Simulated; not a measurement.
The relaxed structure here is a generated cell of Ir: the first start was made by placing the elements on the sites of a structure type, and the end was not matched to a known phase here, so it may be hypothetical. Known forms of Ir include space group No. 225.

The end point of a relaxation of Ir. Space group Fddd (No. 70), AFLOW prototype A_oF8_70_a. Method: PBE (plane waves to 420 eV, PAW, scalar-relativistic).

Space group Fddd, origin choice 1 (No. 70); a = 2.7680 Å, b = 4.6819 Å, c = 9.1563 Å, α = 90.00°, β = 90.00°, γ = 90.00°

| atom | site | symmetry | x | y | z |
|---|---|---|---|---|---|
| Ir | 8a | 222 | 0.0000 | 0.0000 | 0.0000 |
(The calculation used a cell of 2 atoms; values per cell refer to that cell.)

```json
{
  "volume_per_atom": "14.83 Å³",
  "band_gap": "zero (metallic)",
  "Density of states at the Fermi level": "about 1.2 states/eV/atom (0.05 eV Fermi–Dirac broadening, 20×20×20 k-mesh)",
  "shortest_distances": "Ir–Ir 2.66 Å",
  "k-mesh": "20×20×20"
}
```

No spin polarisation in the result.

The run could not lose the symmetry of its start, so the end can be a saddle point.

All atoms sit on sites fixed by symmetry, so only the cell could relax.
